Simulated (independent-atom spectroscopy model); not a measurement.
**TbCo₂Ge₂: ion backscattering**

Material: TbCo₂Ge₂, density 8.763 g/cm³ (from a cell in the Crystallography Open Database). Calculated for a thin film: kinematic factor at the mean atomic weight, Rutherford cross section in the laboratory frame with L'Ecuyer screening, area = atoms × cross section. Energy loss, isotope splitting and nuclear resonances are left out, resolution is ideal, and atoms about as light as the ion give no peak.

Conditions: 1 MeV ⁴He ions, scattering angle 170°.

```
energy (keV)  assignment  relative intensity  kinematic factor  cross section (b/sr)
         763          Co                34.9            0.7634                  3.77
         803          Ge                49.0            0.8033                  5.30
         905          Tb               100.0            0.9048                  21.6
```

Question: How do the shares of the listed intensity compare with the atomic fractions?

Answer: Tb: 54.4 % of the intensity, 20.0 % of the atoms; Ge: 26.7 % of the intensity, 40.0 % of the atoms; Co: 19.0 % of the intensity, 40.0 % of the atoms. The Rutherford cross section grows roughly as Z².
